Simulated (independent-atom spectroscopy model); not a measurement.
Simulated for a thin specimen: atoms × partial cross section (first Born approximation, Dirac-Hartree-Slater continuum), single scattering, no white lines or giant resonances. Listed are K, p, d and f edges from 35 to 3200 eV; where a pair is split by more than 0.35 of the window only the lower edge is given, and overlap of windows is ignored. Conditions: 300 keV beam, collection semi-angle 50 mrad, window 50 eV.

Problem. Which composition gives this spectrum?

```csv
edge (eV),relative intensity
84,100.0
156,28.0
299,4.3
485,23.4
715,2.5
2080,0.17
```

In this model the signal per atom, relative to the largest, is 1.00 for the peak at 84, 0.840 for the peak at 156.

A. Y₅Sn₃
B. YSn₃
C. Y₂Sn
D. YSn₂

Solution. B. Assignments: 84 Sn N2,3, 156 Y M4,5, 299 Y M2,3, 485 Sn M4,5, 715 Sn M3, 2080 Y L3. Intensity over signal per atom gives Sn 100.0/1.00 ≈ 100, Y 28.0/0.840 ≈ 33, in the ratio 3 : 1.
